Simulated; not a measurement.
# Compressing NbZn$_{3}$

All numbers below come from an electronic-structure code, DFT PBEsol, scalar-relativistic, plane waves, PAW. Run with 420 eV cutoff, 10×10×10 k-mesh, Gaussian smearing of 0.10 eV, no spin polarisation.

Reference structure (relaxed):

```xyz
4
Lattice="3.8779 0.0000 0.0000 0.0000 3.8779 0.0000 0.0000 0.0000 3.8779" Properties=species:S:1:pos:R:3 pbc="T T T"
Nb    0.0000    0.0000    0.0000
Zn    0.0000    1.9390    1.9390
Zn    1.9390    0.0000    1.9390
Zn    1.9390    1.9390    0.0000
```

Cell and atoms are relaxed at each pressure within the symmetry of the start, at zero temperature, so transitions that lower the symmetry aren't seen. The k-mesh given is that at zero pressure and may differ at others. a, b and c are the lengths of the cell vectors above.

```tsv
P (GPa)	V (Å³/atom)	V/V0	a (Å)	b (Å)	c (Å)
-1	14.68	1.007	3.887	3.887	3.887
0	14.58	1.000	3.878	3.878	3.878
1	14.47	0.993	3.869	3.869	3.869
4	14.18	0.973	3.842	3.842	3.842
12	13.56	0.930	3.785	3.785	3.785
25	12.77	0.876	3.711	3.711	3.711
50	11.73	0.805	3.607	3.607	3.607
90	10.65	0.731	3.493	3.493	3.493
```

Q: What bulk modulus and pressure derivative fit these points?

A: A third-order Birch–Murnaghan fit gives B0 = 140 GPa and B0' = 4.5.

Cost: 8 of the runs behind this (inputs of 4 atoms) took 9.5 to 62 s of wall time each (median 19 s), on one thread of Arm Neoverse N1 or Intel Xeon Platinum 8488C (Sapphire Rapids). Of these: PBEsol cell relaxation, 62 s. The hosts were shared, so the times are rough. The program was a development build.
